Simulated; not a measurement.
GdAg₂:
```yaml
crystal:
  lattice:
    - [-1.86858, 1.86858, 4.66907]
    - [1.86858, -1.86858, 4.66907]
    - [1.86858, 1.86858, -4.66907]
  atoms:
    - { symbol: Ag, position: [0.32695, 0.32695, 0.00000], spin: 0.0 }
    - { symbol: Ag, position: [0.67305, 0.67305, 0.00000], spin: 0.0 }
    - { symbol: Gd, position: [0.00000, 0.00000, 0.00000], spin: 7.3 }
```

Relaxed with r²SCAN. Special points in fractions of this cell's reciprocal vectors: Γ (0.000, 0.000, 0.000); X (0.000, 0.000, 0.500); P (0.250, 0.250, 0.250); N (0.000, 0.500, 0.000); M (0.500, 0.500, -0.500); S (0.290, 0.710, -0.290); S0 (-0.290, 0.290, 0.290); R (-0.080, 0.080, 0.500); G (0.500, 0.500, -0.080).

Task: List the band energies nearest the Fermi level at these points for DFT-r²SCAN with PAW potentials.

Result: In eV from the Fermi level; about four levels below and three above (degenerate sets whole), none deeper than 8.9 eV; points with the same levels are listed once.

```tsv
k	below	above
Γ ↑	-4.82 -4.82 -4.22 -1.42	0.26 1.53 1.53
X ↑	-4.55 -2.62 -1.64 -0.24	1.33 1.53 2.21
P ↑	-4.55 -2.61 -1.13 -1.13	0.83 2.90 2.90
N ↑	-4.24 -3.30 -2.31 -0.01	0.91 1.35 1.98
M ↑	-4.77 -4.64 -4.42 -3.78	0.33 2.69 3.09 3.09
S ↑	-4.28 -2.74 -2.15 -1.49	1.10 1.82 1.93
R ↑	-4.52 -2.56 -2.04 -0.11	1.32 1.61 2.83
Γ ↓	-4.91 -4.91 -4.33 -0.78	0.93 1.31 1.31 1.31
X ↓	-4.58 -4.55 -2.29 -1.18	0.07 0.83 1.28
P ↓	-4.56 -2.29 -0.69 -0.69	0.66 1.29 1.29
N ↓	-4.64 -4.31 -2.99 -2.10	0.75 0.81 1.28
M ↓	-4.71 -4.42 -4.20 -3.67	1.26 1.28 1.28
S ↓	-4.37 -2.50 -1.85 -1.03	1.27 1.28 1.34
R ↓	-4.62 -4.53 -2.22 -1.66	0.22 1.06 1.28
```

Space group I4/mmm (MoSi2 or CaC2 type). The workflow started from an entry of the Crystallography Open Database (COD). Its standing as an ambient phase is unchecked. The r²SCAN relaxation kept the symmetry of its start; its stability against distortions is not shown here. Spin order of the final state: ferromagnetic, the only order run, not a proven ground state. The 4f shell is in the valence, and the state reached may lie above the lowest one. Other orbital occupations within this spin state were not tried. No Hubbard U is applied. Spin–orbit coupling is left out wherever it is not named.

Potentials: the later of the program's two PAW sets.
